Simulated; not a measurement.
# BP and its competing phases

The calculation used an electronic-structure code, DFT PBE, scalar-relativistic, plane waves, PAW. Settings: cutoff 420 eV, Γ-centred meshes spaced at most about 0.3 Å⁻¹, and about 0.25 Å⁻¹ or finer for metals (2π included), Gaussian smearing. No spin polarisation.

The zero of energy is the elements' standard structures at the same level; no fitted shifts are applied. The references include black phosphorus.

Temperature and zero-point effects are left out. The reference form of P is held partly by dispersion forces, which this level lacks.

The competitors are the elements and 2 reference phases of this chemical system (from databases or known types: B6P, BP), relaxed at the same level; other known phases may be missing.

The candidate was reached from: 4-connected net, two elements alternating.

```
B P
1.0
     4.06638    0.00000    0.00000
     0.00000    4.06638    0.00000
     0.00000    0.00000    4.06638
B P
3 3
Direct
  0.00000 0.50000 0.00000
  0.00000 0.00000 0.50000
  0.50000 0.00000 0.00000
  0.50000 0.00000 0.50000
  0.50000 0.50000 0.00000
  0.00000 0.50000 0.50000
```

Task: Is it stable, and against what?

Result: Not the lowest form: another structure of the same formula lies lower. Its formation energy is 1.031 eV/atom. The lowest competing phase at this composition is this:

```json
{"phase": "BP", "space group": "F-43m (No. 216)", "source": "Materials Project", "share of atoms": "1.0000", "ΔE_f (eV/atom)": "-0.429"}
```

The candidate lies 1.46 eV/atom above this phase. The candidate matches no cell in the subsets of the Crystallography Open Database and the Materials Project at hand. A phase this far over the hull is unlikely to be made.
